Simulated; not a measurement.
# Varying the input for SrCo$_{2}$Ge$_{2}$

The reference input for the program (plane-wave DFT with PAW):

```yaml
crystal:
  lattice:
    - [-1.9947423712, 1.9947423712, 5.4832089555]
    - [1.9947423712, -1.9947423712, 5.4832089555]
    - [1.9947423712, 1.9947423712, -5.4832089555]
  atoms:
    - { symbol: Sr, position: [0.0, 0.0, 0.0] }
    - { symbol: Co, position: [0.75, 0.25, 0.5], spin: 3.0 }
    - { symbol: Co, position: [0.25, 0.75, 0.5], spin: 3.0 }
    - { symbol: Ge, position: [0.64316488, 0.64316488, 0.0] }
    - { symbol: Ge, position: [0.35683512, 0.35683512, 0.0] }
basis:
  ecutwfc: 420
kpoints:
  mp_grid: { grid: [6, 6, 6] }
hamiltonian:
  xc: pbe
scf:
  occupations: { method: gaussian, width: 0.1 }
  lower_state_search: "off"
output:
  forces: true
  stress: true
  eigenvalues: true
  populations: true
magnetization:
  spin_polarized: true
```

Command:

```bash
dft run input.yaml --threads 1 --pin off --max-ram 1331MiB --backend cpu --events-out ev --progress --plain --runs-dir out
```

The run converges in 17 SCF iterations on 30 irreducible k-points: pressure 2.94 GPa, largest force 0.408 eV/Å, no gap, cell moment 0.00 μB. It warns that the starting moments were lost.

The inputs are trials, many of them unsound on purpose. Their numbers show the effect of the settings and aren't properties of the material. Each trial's input is given as a difference from the reference's; energies are extrapolated to zero smearing where there is one, and pressure is positive in compression.

Trial 1 (strained):

```diff
 crystal:
   lattice:
-    - [-1.9947423712, 1.9947423712, 5.4832089555]
-    - [1.9947423712, -1.9947423712, 5.4832089555]
-    - [1.9947423712, 1.9947423712, -5.4832089555]
+    - [-2.0287814833, 2.0966722565, 4.9978719586]
+    - [2.0002879823, -2.1575007317, 5.009635133]
+    - [1.8224394268, 1.9511586752, -5.0200008138]
   atoms:
-    - { symbol: Co, position: [0.75, 0.25, 0.5], spin: 3.0 }
-    - { symbol: Co, position: [0.25, 0.75, 0.5], spin: 3.0 }
+    - { symbol: Co, position: [0.75, 0.25, 0.5] }
+    - { symbol: Co, position: [0.25, 0.75, 0.5] }
 kpoints:
-  mp_grid: { grid: [6, 6, 6] }
+  mp_grid: { grid: [2, 2, 2], shift: [0.5, 0.5, 0] }
 scf:
-  occupations: { method: gaussian, width: 0.1 }
-  lower_state_search: "off"
+  occupations: { method: tetrahedron_uncorrected }
 output:
-  populations: true
-magnetization:
-  spin_polarized: true
```

The run converges in 10 SCF iterations on 4 irreducible k-points: energy 256 meV per atom above the reference, pressure 23.07 GPa, largest force 1.212 eV/Å, no gap. It warns that the printed bands weren't solved further after the SCF.

Trial 2:

```diff
 crystal:
   atoms:
-    - { symbol: Co, position: [0.75, 0.25, 0.5], spin: 3.0 }
-    - { symbol: Co, position: [0.25, 0.75, 0.5], spin: 3.0 }
+    - { symbol: Co, position: [0.75, 0.25, 0.5] }
+    - { symbol: Co, position: [0.25, 0.75, 0.5] }
-basis:
-  ecutwfc: 420
+basis: {}
 kpoints:
-  mp_grid: { grid: [6, 6, 6] }
+  mp_grid: { grid: [4, 4, 4] }
 hamiltonian:
+  pseudopotentials: { kind: nc }
 scf:
-  lower_state_search: "off"
 output:
-  populations: true
-magnetization:
-  spin_polarized: true
```

The run converges in 10 SCF iterations on 13 irreducible k-points: at 1306 eV, the cutoff that these potentials take when none is typed, pressure 3.05 GPa, largest force 0.310 eV/Å, no gap.

Trial 3:

```diff
 crystal:
   atoms:
-    - { symbol: Co, position: [0.75, 0.25, 0.5], spin: 3.0 }
-    - { symbol: Co, position: [0.25, 0.75, 0.5], spin: 3.0 }
+    - { symbol: Co, position: [0.75, 0.25, 0.5] }
+    - { symbol: Co, position: [0.25, 0.75, 0.5] }
 kpoints:
-  mp_grid: { grid: [6, 6, 6] }
+  mp_grid: { grid: [1, 1, 1] }
 hamiltonian:
+  hubbard: { sites: [{ species: Co, l: d, u_eff: 7.8 }] }
 scf:
-  occupations: { method: gaussian, width: 0.1 }
-  lower_state_search: "off"
+  occupations: { method: fermi_dirac, width: 0.077 }
 output:
-  forces: true
+  forces: false
-  populations: true
-magnetization:
-  spin_polarized: true
```

The run converges in 14 SCF iterations on 1 irreducible k-point: pressure 10.20 GPa, no gap. Under a U the state reached may not be the lowest.

Trial 4:

```diff
 crystal:
   atoms:
-    - { symbol: Co, position: [0.75, 0.25, 0.5], spin: 3.0 }
-    - { symbol: Co, position: [0.25, 0.75, 0.5], spin: 3.0 }
+    - { symbol: Co, position: [0.75, 0.25, 0.5] }
+    - { symbol: Co, position: [0.25, 0.75, 0.5] }
 basis:
-  ecutwfc: 420
+  ecutwfc: "9 Ha"
 scf:
-  lower_state_search: "off"
 output:
-  populations: true
-magnetization:
-  spin_polarized: true
```

The run converges in 10 SCF iterations on 30 irreducible k-points: energy 2.48 eV per atom above the reference, pressure 2.11 GPa (unreliable at so low a cutoff), largest force 0.158 eV/Å (unreliable too), no gap. It warns that the cutoff lies under the recommended one, 420 eV for these potentials.

Trial 5:

```diff
 crystal:
   atoms:
-    - { symbol: Co, position: [0.75, 0.25, 0.5], spin: 3.0 }
-    - { symbol: Co, position: [0.25, 0.75, 0.5], spin: 3.0 }
+    - { symbol: Co, position: [0.75, 0.25, 0.5] }
+    - { symbol: Co, position: [0.25, 0.75, 0.5] }
 basis:
+  ecutrho_ratio: 5
 kpoints:
-  mp_grid: { grid: [6, 6, 6] }
+  mp_grid: { kspacing: 0.84 }
 scf:
-  lower_state_search: "off"
+  n_extra_bands: 0
+  max_iter: 80
+  convergence: { dr2_threshold: "1e-10 eV" }
 output:
-  populations: true
 magnetization:
+  per_species: { Xx: 2.0 }
```

The program refuses the input:

```text
Error: YAML parse error: error: line 30 column 18: `Xx` is not an element symbol (H … Og, case-exact)
```

Next try, with these keys changed back:

```diff
-magnetization:
-  spin_polarized: true
-  per_species: { Xx: 2.0 }
```

The program refuses the input:

```text
Error: inconsistent input (scf.n_extra_bands, scf.occupations.method): n_bands = 36 leaves no empty band above the 36 bands per channel that the deck's 72 electrons occupy, and the occupations search for the Fermi level (a smearing at a finite width, or tetrahedra): a level found among occupied bands alone can fill a metal as an insulator …
```

Next try, with these keys changed back:

```diff
 scf:
-  n_extra_bands: 0
```

The run converges in 11 SCF iterations on 6 irreducible k-points: energy 16.4 meV per atom above the reference, pressure 3.19 GPa, largest force 0.324 eV/Å, no gap.

Trial 6 (atom left out):

```diff
 crystal:
   atoms:
-    - { symbol: Co, position: [0.75, 0.25, 0.5], spin: 3.0 }
-    - { symbol: Co, position: [0.25, 0.75, 0.5], spin: 3.0 }
+    - { symbol: Co, position: [0.25, 0.75, 0.5] }
 kpoints:
-  mp_grid: { grid: [6, 6, 6] }
+  mp_grid: { grid: [2, 2, 2] }
 scf:
-  lower_state_search: "off"
+  max_iter: 30
+  convergence: { dr2_threshold: "1e-7 eV" }
 output:
-  populations: true
-magnetization:
-  spin_polarized: true
```

The run converges in 9 SCF iterations on 4 irreducible k-points: pressure -0.22 GPa, largest force 0.981 eV/Å, no gap. It warns that the SCF threshold is loose for the stress.

Wall times, where recorded: PBE+U single point (5 atoms), 2 s; PBE single point (6 runs, 4 to 5 atoms), 1.2 to 19 s each. They ran on one thread (processor not recorded). The times give a sense of scale, and aren't a controlled comparison. The program was a development build.
